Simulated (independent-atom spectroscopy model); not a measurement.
# Sr₂FeO₃F: ion backscattering

Material: Sr₂FeO₃F, density 5.034 g/cm³ (from a cell in the Crystallography Open Database). Simulated ion backscattering from a thin film (Rutherford cross sections with L'Ecuyer screening, mean atomic weights, no energy loss or resonances); ideal resolution, and atoms about as light as the ion give no peak.

Conditions: 1.5 MeV ⁴He ions, scattering angle 165°.

```
energy (keV)  assignment  relative intensity  kinematic factor  cross section (b/sr)
         549           O                 5.9            0.3659                 0.134
         647           F                 2.6            0.4312                 0.177
        1131          Fe                23.3            0.7540                  1.59
        1253          Sr               100.0            0.8355                  3.40
```
